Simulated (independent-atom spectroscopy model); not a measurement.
**Neutron scattering length density of Ca₂Ta₂O₇**

Material: Ca₂Ta₂O₇, density 6.452 g/cm³ (from a DFT-relaxed cell). Computed from tabulated neutron scattering lengths and cross sections; absorption goes as the wavelength, and magnetic scattering is left out.

Wavelength 1 Å.

- Scattering length density: 4.48 × 10⁻⁶ Å⁻²
- Critical q: 0.0150 Å⁻¹
- Absorption coefficient: 0.164 cm⁻¹
- Incoherent coefficient: 0.000842 cm⁻¹
- N × coherent cross section (no crystal structure): 0.331 cm⁻¹
- 1/e length, absorption and incoherent: 60.6 mm
- X-ray scattering length density at Cu Kα (rₑNΣf₁, Henke): 45.9 × 10⁻⁶ Å⁻²
